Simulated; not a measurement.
BeTe (zinc blende), relaxed and computed with several functionals (plane waves, PAW).

```csv
functional,a (Å),gap (eV),ΔH_f (eV/atom),B₀ by P(V) fit (GPa),electron conductivity mass (mₑ)
r²SCAN,5.657,2.38,-0.47,59.2,0.36
LDA,5.554,1.79,-0.36,63.7,0.34
PBE,5.664,2.03,-0.36,56.4,0.36
```

All cells were relaxed under the symmetry of their starts (and spin orders); stability against distortions was not tested throughout. Scalar-relativistic: spin–orbit coupling is off unless named, which matters more the heavier the elements.

Potentials: the earlier of the program's two PAW sets. The files were generated under PBE; for other functionals the program regenerates the frozen cores, and for LDA and PBEsol the local potential too.

The program is a plane-wave DFT code.

Formation energies count from the lowest solids of the elements computed at the same level, not from gases.
